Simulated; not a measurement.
Consider the following.

ZrB2:
```cif
data_B4Zr2
_chemical_formula_sum 'Zr2 B4'
_space_group_name_H-M_alt 'I4/mmm'
_space_group_IT_number 139
_space_group_name_Hall '-I 4 2'
_cell_length_a 3.42373
_cell_length_b 3.42373
_cell_length_c 6.27832
_cell_angle_alpha 90.000
_cell_angle_beta 90.000
_cell_angle_gamma 90.000
loop_
_atom_site_label
_atom_site_type_symbol
_atom_site_symmetry_multiplicity
_atom_site_Wyckoff_symbol
_atom_site_fract_x
_atom_site_fract_y
_atom_site_fract_z
_atom_site_occupancy
Zr1 Zr 2 a 0.00000 0.00000 0.00000 1
B1 B 4 e 0.00000 0.00000 0.37581 1
```
(The calculation used a cell of 3 atoms; values per cell refer to that cell.)

This is the PBEsol-relaxed structure.

Question: All from DFT-PBEsol with PAW potentials, unless another level is named. Give the bulk modulus (Birch–Murnaghan fit).

Answer: 150 GPa.

Question: Next, the highest zone-centre frequency?

Answer: 1095 cm⁻¹.

A made-up cell: these elements were put on the sites of a structure type; neither database checked (COD, Materials Project) lists it. It is not the phase usual at ambient conditions (space group No. 191). Symmetry was held in the PBEsol relaxation; of distortions, only those at the zone centre were tested. No spin polarisation was allowed. As this level gives no gap, phonon frequencies hold no LO–TO term and depend on the k-mesh and smearing (Fermi–Dirac, 0.1 eV here).

Potentials: the earlier of the program's two PAW sets. The files were generated under PBE; for other functionals the program regenerates the frozen cores, and for LDA and PBEsol the local potential too.
